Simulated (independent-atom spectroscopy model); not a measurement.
# X-ray reflectivity of SiO₂ / SrTiO₃

Calculated: specular X-ray reflectivity by Parratt recursion with Névot-Croce roughness and Henke factors; no beam divergence or background; θ is the grazing angle of incidence, not 2θ. Photon energy 17479.3 eV; layers from the top.

```tsv
layer	density (g/cm³)	thickness (nm)	roughness of its top (nm)
SiO₂	1.88	8.72	0.86
SrTiO₃	5.12	substrate	0.64
```

(θ (°), log₁₀ R): (0.100, -0.02), (0.150, -0.89), (0.200, -1.80), (0.250, -2.12), (0.300, -2.73), (0.350, -3.78), (0.400, -3.75), (0.450, -3.62), (0.500, -3.89), (0.550, -4.51), (0.600, -5.08), (0.650, -4.90), (0.700, -4.96), (0.750, -5.32), (0.800, -5.86), (0.850, -6.07), (0.900, -6.10), (0.950, -6.31), (1.000, -6.69), (1.050, -7.06), (1.100, -7.24), (1.150, -7.43), (1.200, -7.72), (1.250, -8.07), (1.300, -8.37), (1.350, -8.61), (1.400, -8.89)

The reflectivity stays below one half from 0.15° on. Away from its ends the grid shows 2 minima deeper than 0.02 in log₁₀ R, and log₁₀ R is -8.9 at 1.4°.
